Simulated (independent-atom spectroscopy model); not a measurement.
**X-ray reflectivity of CaF₂ / Fe / PbS / SrTiO₃**

Model calculation of the specular X-ray reflectivity by Parratt recursion with Névot-Croce roughness and Henke factors; no beam divergence or background; θ is the grazing angle of incidence, not 2θ. Photon energy 8047.8 eV; layers from the top.

| layer | density (g/cm³) | thickness (nm) | roughness of its top (nm) |
| --- | --- | --- | --- |
| CaF₂ | 2.92 | 4.31 | 0.12 |
| Fe | 7.78 | 17.3 | 0.82 |
| PbS | 6.91 | 8.79 | 0.98 |
| SrTiO₃ | 5.12 | substrate | 0.44 |

```csv
θ (°),log₁₀ R
0.08,-0.01
0.11,-0.02
0.14,-0.03
0.17,-0.04
0.2,-0.05
0.23,-0.06
0.26,-0.08
0.29,-0.10
0.32,-0.15
0.35,-0.24
0.38,-0.45
0.41,-0.87
0.44,-1.40
0.47,-1.84
0.5,-1.99
0.53,-2.10
0.56,-2.39
0.59,-2.85
0.62,-3.46
0.65,-4.86
0.68,-3.50
0.71,-2.97
0.74,-2.82
0.77,-2.86
0.8,-2.95
0.83,-2.97
0.86,-2.97
0.89,-3.05
0.92,-3.13
0.95,-3.07
0.98,-2.97
1.01,-2.99
1.04,-3.15
1.07,-3.41
1.1,-3.49
1.13,-3.38
1.16,-3.35
1.19,-3.48
1.22,-3.70
1.25,-3.84
1.28,-3.85
1.31,-3.92
1.34,-4.12
1.37,-4.31
1.4,-4.28
1.43,-4.26
1.46,-4.44
1.49,-4.84
1.52,-4.90
1.55,-4.60
```

The reflectivity stays below one half from 0.38° on. Away from its ends the grid shows 5 minima deeper than 0.02 in log₁₀ R, and log₁₀ R is -4.6 at 1.55°.
